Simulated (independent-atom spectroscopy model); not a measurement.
## Angle-resolved photoemission from 3 nm Nb on SiO₂

Simulated: angle-resolved photoelectron peak ratio of a uniform film on a substrate, with effective attenuation lengths from TPP-2M inelastic mean free paths (nominal band gaps) corrected for elastic scattering by the single-scattering albedo, Dirac-Hartree-Slater cross sections, magic-angle geometry in the dipole approximation. Angles are from the surface normal. Film Nb (7.75 g/cm³) on SiO₂ (2.2 g/cm³), photon energy 1486.7 eV, peaks Nb 3p3/2 (film) and O 1s (substrate).

Attenuation lengths: 1.66 nm for the film peak in the film, 1.44 nm for the substrate peak in the film and 2.59 nm in the substrate.

The ratio is R = R∞·[1 − exp(−d/(L_f cos θ))]/exp(−d/(L_s cos θ)), with L_f and L_s the first two lengths and R∞ = 1.395 the ratio of the bulk signals, which holds the third.

```
emission angle (°)  film/substrate ratio
                 0                  9.32
                10                  9.67
                20                  10.9
                30                  13.5
                40                  19.0
                45                  24.3
                50                  33.2
                55                  50.0
```
